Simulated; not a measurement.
Ta5Si3:
```cif
data_Si12Ta20
_chemical_formula_sum 'Ta20 Si12'
_space_group_name_H-M_alt 'I4/mcm'
_space_group_IT_number 140
_space_group_name_Hall '-I 4 2c'
_cell_length_a 6.50307
_cell_length_b 6.50307
_cell_length_c 11.81531
_cell_angle_alpha 90.000
_cell_angle_beta 90.000
_cell_angle_gamma 90.000
loop_
_atom_site_label
_atom_site_type_symbol
_atom_site_symmetry_multiplicity
_atom_site_Wyckoff_symbol
_atom_site_fract_x
_atom_site_fract_y
_atom_site_fract_z
_atom_site_occupancy
Ta1 Ta 16 l 0.33531 0.16469 0.15026 1
Ta2 Ta 4 c 0.00000 0.00000 0.00000 1
Si1 Si 8 h 0.13022 0.36978 0.00000 1
Si2 Si 4 a 0.00000 0.00000 0.25000 1
```
(The calculation used a cell of 16 atoms; values per cell refer to that cell.)

Relaxed at zero pressure with the unnamed program at the PBEsol level (PAW).

Task: The volume is lowered by 3 % and shape and atoms relax at that volume. What pressure results, and how do the axes share the change?

Result: 7.4 GPa; a -1.0 %, b -1.0 %, c -1.1 %; the energy rises by 11 meV/atom.

Task: Give the new structure.

Result: 
Space group I4/mcm (No. 140); a = 6.440 Å, b = 6.440 Å, c = 11.686 Å, α = 90.00°, β = 90.00°, γ = 90.00°

| atom | site | symmetry | x | y | z |
|---|---|---|---|---|---|
| Ta | 16l | ..m | 0.3354 | 0.1646 | 0.1505 |
| Ta | 4c | 4/m.. | 0.0000 | 0.0000 | 0.0000 |
| Si | 8h | m.2m | 0.1302 | 0.3698 | 0.0000 |
| Si | 4a | 422 | 0.0000 | 0.0000 | 0.2500 |

The phase is kept; no other phase was compared at this pressure.

The first step of the workflow began from a Materials Project structure, measured or hypothetical; the Crystallography Open Database files this formula in space group No. 140, but the cells were not matched. Its standing as an ambient phase is unchecked. Symmetry was held in the PBEsol relaxation; whether a distortion lowers the energy is not shown. The run is not spin-polarised. Scalar-relativistic: spin–orbit coupling is off unless named, which matters more the heavier the elements.

Potentials: the later of the program's two PAW sets.
